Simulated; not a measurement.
**Relaxation of Zr3SnRu4**

All numbers below come from an electronic-structure code, DFT PBE, scalar-relativistic, plane waves, PAW. Run with 420 eV cutoff, 8×8×8 k-mesh, Gaussian smearing of 0.10 eV, no spin polarisation.

What was changed: 1 of 4 Zr sites taken by Sn, cell and atoms relaxed.

Command:

```bash
dft run input.yaml --threads 1 --pin off --max-ram 2560MiB --backend cpu --events-out ev --progress --plain --runs-dir out
```

Input:

```yaml
crystal:
  lattice:
    - [-3.2618980524, 3.2618980524, 3.2618980524]
    - [3.2618980524, -3.2618980524, 3.2618980524]
    - [3.2618980524, 3.2618980524, -3.2618980524]
  atoms:
    - { symbol: Sn, position: [0.5, 0.5, 0.5] }
    - { symbol: Zr, position: [0.0, 0.0, 0.5] }
    - { symbol: Zr, position: [0.0, 0.5, 0.0] }
    - { symbol: Zr, position: [0.5, 0.0, 0.0] }
    - { symbol: Ru, position: [0.5, 0.5, 0.0] }
    - { symbol: Ru, position: [0.0, 0.0, 0.0] }
    - { symbol: Ru, position: [0.0, 0.5, 0.5] }
    - { symbol: Ru, position: [0.5, 0.0, 0.5] }
basis:
  ecutwfc: 420
kpoints:
  mp_grid: { grid: [8, 8, 8] }
hamiltonian:
  xc: pbe
scf:
  occupations: { method: gaussian, width: 0.1 }
output:
  forces: true
  stress: true
  eigenvalues: true
relax:
  adjacent_minimum: "off"
  f_tol: 0.015
  max_steps: 60
  cell: { stress_tol: 0.15 }
```

F is the free energy. Steps run on the plane waves of an earlier cell, but the last one, and at times one on the way, on a freshly chosen basis, so a repeated geometry can differ a little in energy.

At step 2 the energy rises: a step can overshoot before the optimiser corrects it.

Steps:

```
step F − F(1) (eV) largest force component (eV/Å) V (Å³/atom) P (GPa)
   1         0.0000                           0.000       17.353    -1.96
   2         0.0632                           0.000       16.658     6.00
   3        -0.0096                           0.000       17.177    -0.10
   4        -0.0091                           0.000       17.177    -0.10
```

Relaxed structure:

```
CELL_PARAMETERS angstrom
-3.25082 3.25082 3.25082
3.25082 -3.25082 3.25082
3.25082 3.25082 -3.25082
ATOMIC_POSITIONS crystal
Sn 0.50000 0.50000 0.50000
Zr 0.00000 0.00000 0.50000
Zr 0.00000 0.50000 0.00000
Zr 0.50000 0.00000 0.00000
Ru 0.50000 0.50000 0.00000
Ru 0.00000 0.00000 0.00000
Ru 0.00000 0.50000 0.50000
Ru 0.50000 0.00000 0.50000
```

The structure is cubic, space group Im-3m (No. 229). Conventional cell: a = 6.502 Å, b = 6.502 Å, c = 6.502 Å, α = 90.00°, β = 90.00°, γ = 90.00°. Sn (site symmetry m-3m) has 8 Ru at 2.82 Å as nearest neighbours. Zr (site symmetry 4/mmm) has 8 Ru at 2.82 Å as nearest neighbours. Ru (site symmetry -3m) is surrounded by 6 Zr at 2.82 Å and 2 Sn at 2.82 Å.

The run converged. Time: 57 s on 1 thread of Arm Neoverse V2 (shared host), peak memory 0.56 GiB.